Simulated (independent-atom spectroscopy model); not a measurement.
X-ray reflectivity of LiF / SiO₂

Calculated: specular X-ray reflectivity by Parratt recursion with Névot-Croce roughness and Henke factors; no beam divergence or background; θ is the grazing angle of incidence, not 2θ. Photon energy 8047.8 eV; layers from the top.

| layer | density (g/cm³) | thickness (nm) | roughness of its top (nm) |
| --- | --- | --- | --- |
| LiF | 2.26 | 4.26 | 0.88 |
| SiO₂ | 2.2 | substrate | 0.29 |

```csv
θ (°),log₁₀ R
0.1,0.00
0.15,-0.01
0.2,-0.02
0.25,-0.99
0.3,-1.56
0.35,-1.97
0.4,-2.30
0.45,-2.58
0.5,-2.84
0.55,-3.06
0.6,-3.27
0.65,-3.45
0.7,-3.62
0.75,-3.78
0.8,-3.93
0.85,-4.06
0.9,-4.20
0.95,-4.34
1,-4.47
1.05,-4.61
1.1,-4.76
1.15,-4.92
1.2,-5.08
1.25,-5.26
1.3,-5.44
1.35,-5.64
1.4,-5.86
1.45,-6.09
1.5,-6.34
1.55,-6.58
1.6,-6.81
1.65,-6.98
1.7,-7.08
1.75,-7.12
1.8,-7.13
1.85,-7.15
1.9,-7.18
1.95,-7.23
2,-7.30
2.05,-7.38
2.1,-7.49
2.15,-7.60
2.2,-7.74
2.25,-7.88
2.3,-8.04
2.35,-8.20
2.4,-8.35
2.45,-8.48
2.5,-8.58
2.55,-8.65
2.6,-8.69
2.65,-8.72
2.7,-8.74
2.75,-8.76
2.8,-8.79
2.85,-8.82
2.9,-8.85
2.95,-8.90
3,-8.94
3.05,-8.99
```

The reflectivity stays below one half from 0.25° on. Away from its ends the grid shows no minima deeper than 0.02 in log₁₀ R, and log₁₀ R is -9.0 at 3.05°.
